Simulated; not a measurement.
An input:

Input:
```yaml
crystal:
  lattice:
    - [3.7700000986, 0.0, 0.0]
    - [-1.8850000493, 3.2649158577, 0.0]
    - [0.0, 0.0, 12.13]
  atoms:
    - { symbol: La, position: [0.0, 0.0, 0.0] }
    - { symbol: La, position: [0.0, 0.0, 0.5] }
    - { symbol: La, position: [0.3333333333, 0.6666666667, 0.25] }
    - { symbol: La, position: [0.6666666667, 0.3333333333, 0.75] }
kpoints:
  mp_grid: { grid: [10, 10, 3] }
basis: { xc_grid: 2 }
hamiltonian:
  xc: lda
  pseudopotentials: { paw: { folder: ./paw }, kind: paw }
scf:
  occupations: { method: gaussian, width: 0.1 }
relax:
  f_tol: 0.02
  max_steps: 150
  cell: {}
output: { eigenvalues: true }
```

Problem. How many symmetry operations and irreducible k-points will the run report?

Solution. 24 operations, 28 of 300 k-points.

Problem. With a cutoff of 420 eV, how many plane waves at Γ?

Solution. 2909.

It took about 40 core-seconds (a rough figure) on shared server cores.

Space group P6_3/mmc (dhcp (α-La type)). The LDA relaxation kept the symmetry of its start. Scalar-relativistic: spin–orbit coupling is off unless named, which matters more the heavier the elements.

Potentials: the earlier of the program's two PAW sets. The files were generated under PBE; for other functionals the program regenerates the frozen cores, and for LDA and PBEsol the local potential too.

The program is a plane-wave DFT code.
